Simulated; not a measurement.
NbSiB:
Space group Cmcm (No. 63); a = 3.291 Å, b = 13.453 Å, c = 3.179 Å, α = β = γ = 90.00°

```csv
atom,site,symmetry,x,y,z
Si,4c,m2m,0.0000,0.7024,0.2500
B,4c,m2m,0.0000,0.5329,0.2500
Nb,4c,m2m,0.0000,0.0979,0.7500
```
(The calculation used a cell of 6 atoms; values per cell refer to that cell.)

Relaxed with r²SCAN.

Question: Which orbitals make up the states near the Fermi level at the r²SCAN level (PAW)?

Answer: Within 0.5 eV of the Fermi level: Nb 4d 70 %, Si 3p 12 %, B 2p 11 %. Projections are on Löwdin-orthogonalised atomic valence shells; empty p or d shells of many metals are not among them.

Question: Tabulate the density of states.

Answer: States/eV per cell of 6 atoms, in 0.25 eV bins, energy from the Fermi level.

```tsv
E (eV)	total	Nb 4d	Si 3p	B 2p
-7.85	0.90	0.23	0.13	0.24
-7.60	0.89	0.20	0.15	0.26
-7.35	1.38	0.28	0.27	0.44
-7.10	1.24	0.26	0.27	0.38
-6.85	0.91	0.19	0.25	0.25
-6.60	1.58	0.35	0.58	0.39
-6.35	2.41	0.54	0.91	0.65
-6.10	3.04	0.70	0.94	1.03
-5.85	2.30	0.57	0.59	0.87
-5.60	1.83	0.49	0.49	0.66
-5.35	2.34	0.63	0.55	0.94
-5.10	2.79	0.78	0.61	1.20
-4.85	2.71	0.76	0.77	0.98
-4.60	1.93	0.60	0.46	0.70
-4.35	1.91	0.67	0.38	0.70
-4.10	2.56	1.08	0.43	0.85
-3.85	3.62	1.75	0.50	1.09
-3.60	3.46	1.62	0.58	0.84
-3.35	2.57	1.31	0.51	0.44
-3.10	2.88	1.59	0.64	0.35
-2.85	3.37	1.72	0.98	0.35
-2.60	4.05	2.08	1.14	0.41
-2.35	4.36	2.19	1.33	0.44
-2.10	3.73	2.03	1.05	0.34
-1.85	2.64	1.65	0.61	0.20
-1.60	2.74	1.73	0.64	0.22
-1.35	1.77	1.15	0.39	0.13
-1.10	1.09	0.76	0.17	0.08
-0.85	1.03	0.74	0.13	0.09
-0.60	1.21	0.88	0.13	0.12
-0.35	1.02	0.72	0.11	0.11
-0.10	0.72	0.50	0.10	0.08
0.15	0.81	0.58	0.10	0.08
0.40	1.31	0.92	0.15	0.15
0.65	1.74	1.13	0.22	0.19
0.90	2.63	1.60	0.38	0.28
1.15	2.73	1.65	0.39	0.31
1.40	2.36	1.41	0.31	0.26
1.65	2.47	1.43	0.31	0.31
1.90	3.70	2.03	0.46	0.51
2.15	3.16	1.67	0.42	0.43
2.40	2.74	1.56	0.35	0.33
2.65	3.32	1.93	0.37	0.38
2.90	3.84	2.25	0.40	0.46
3.15	4.27	2.57	0.44	0.48
3.40	3.57	2.01	0.44	0.40
3.65	4.56	2.34	0.65	0.54
3.90	3.75	1.84	0.54	0.44
4.15	3.39	1.55	0.53	0.42
4.40	3.15	1.29	0.53	0.40
4.65	3.15	1.11	0.57	0.42
```

The start of the workflow was typed in or built on a structure type; neither database checked (COD, Materials Project) lists it. Whether it is the stable phase at ambient conditions was not checked. The cell was relaxed with r²SCAN under the symmetry of its start; its stability against distortions is not shown here. No spin polarisation was allowed. Spin–orbit coupling is left out wherever it is not named.

Potentials: the earlier of the program's two PAW sets. The files were generated under PBE; for other functionals the program regenerates the frozen cores, and for LDA and PBEsol the local potential too.
